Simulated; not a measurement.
Values for one crystal, relaxed and computed with plane-wave PAW r²SCAN; other levels are named.

- Volume per atom = 10.52 Å³
- Electronic character = metallic (no gap)
- Density of states at the Fermi level = 0.13 states/eV per atom (mean over ±0.08 eV)
- Formation energy from the elements (no fitted shifts) = -0.48 eV/atom

Problem. Pick the material that matches.
(A) Si3Mo5, I4/mcm (Si on 8h, Si on 4a, Mo on 16k, Mo on 4b)
(B) CoSi, P2_13 (Co on 4a, Si on 4a)
(C) TaSi2, P6_422 (Ta on 3c, Si on 6i)
(D) Nb5Si3, I4/mcm (Nb on 16l, Nb on 4c, Si on 8h, Si on 4a)

Solution. B, CoSi, P2_13 (Co on 4a, Si on 4a)

The r²SCAN relaxation kept the symmetry of its start. The run is not spin-polarised. The references are the lowest solids computed at this level, not always the standard phases.

Potentials: the earlier of the program's two PAW sets.
